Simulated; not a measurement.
Computed with an electronic-structure code (plane waves, PAW, 420 eV cutoff): PBEsol, scalar-relativistic, collinear spin, Γ-centred 14×14×14 mesh, 0.05 eV Gaussian smearing; PAW files: the program's generated set soft_2.

A crystal of composition XF2, relaxed at this level of theory, gives this pattern between 10° and 80°.

Cu Kα1 powder pattern (kinematic, no thermal factors).
2θ (°) (relative intensity): 24.26 (42), 29.75 (100), 38.69 (41), 46.19 (33), 46.24 (50), 49.69 (6), 55.87 (14), 61.78 (14), 64.58 (25), 64.70 (12), 70.21 (10), 75.36 (23), 78.00 (7), 78.14 (3)

Problem. Which lattice and cell does the pattern come from?

Solution. Tetragonal, space group I4/mmm (No. 139), a = 3.289 Å, b = 3.289 Å, c = 7.333 Å, α = 90.00°, β = 90.00°, γ = 90.00°. The line positions fix the lattice at most, not the space group, and lines under 1 % of the strongest aren't listed; this is the group of the computed cell.

The calculation on XF2, where X is one element, gave:

| Item | Value |
| --- | --- |
| Band gap | zero (metallic) |
| Density of states at the Fermi level | about 2 states/(eV·atom) |
| Magnetic state | ferromagnetic (the only order tried) |
| Site spin moments | X 6.14 μB |
| Spin moment of the cell | 6.76 μB |
| f electrons (orthogonalised atomic orbitals) | X 7.45 |
| Bulk modulus (Birch–Murnaghan) | 96 GPa |

Sites: X on 2a, F on 4e.

Problem. Which element is X?
A. Ra
B. Ac
C. Th
D. Cm

Solution. D. X is Cm, so the compound is CmF2.

The cell came from substitution into a structure type; whether the compound takes it is for experiment to say.

Without a U or exact exchange the f states pile up at the Fermi level, so the metal found here may be the functional's error. Scalar-relativistic only: spin–orbit splittings of the heavy atoms' levels are missing. Site moments are of spin, integrated over atomic spheres. No antiparallel order was tried.

The open shells may stand above their lowest state.

Time and hardware: 5 of the runs behind this (inputs of 3 atoms) needed 21 to 38 s of wall time each (median 35 s), on 4 threads (processor not recorded). The program was a development build.
